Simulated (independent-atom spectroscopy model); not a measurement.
X-ray reflectivity of InSb / GaAs

Simulated: specular X-ray reflectivity by Parratt recursion with Névot-Croce roughness and Henke factors; no beam divergence or background; θ is the grazing angle of incidence, not 2θ. Photon energy 17479.3 eV; layers from the top.

```tsv
layer	density (g/cm³)	thickness (nm)	roughness of its top (nm)
InSb	5.67	33.5	0.12
GaAs	5.32	substrate	0.68
```

```csv
θ (°),log₁₀ R
0.06,-0.01
0.07,-0.01
0.08,-0.02
0.09,-0.02
0.1,-0.02
0.11,-0.03
0.12,-0.04
0.13,-0.05
0.14,-0.09
0.15,-0.47
0.16,-0.76
0.17,-0.99
0.18,-1.21
0.19,-1.33
0.2,-1.44
0.21,-1.59
0.22,-1.72
0.23,-1.81
0.24,-1.87
0.25,-1.96
0.26,-2.07
0.27,-2.17
0.28,-2.22
0.29,-2.27
0.3,-2.34
0.31,-2.42
0.32,-2.51
0.33,-2.56
0.34,-2.59
0.35,-2.64
0.36,-2.70
0.37,-2.78
0.38,-2.83
0.39,-2.87
0.4,-2.90
0.41,-2.94
0.42,-3.00
0.43,-3.06
0.44,-3.10
0.45,-3.13
```

The reflectivity stays below one half from 0.15° on. Away from its ends the grid shows no minima deeper than 0.02 in log₁₀ R, and log₁₀ R is -3.1 at 0.45°.
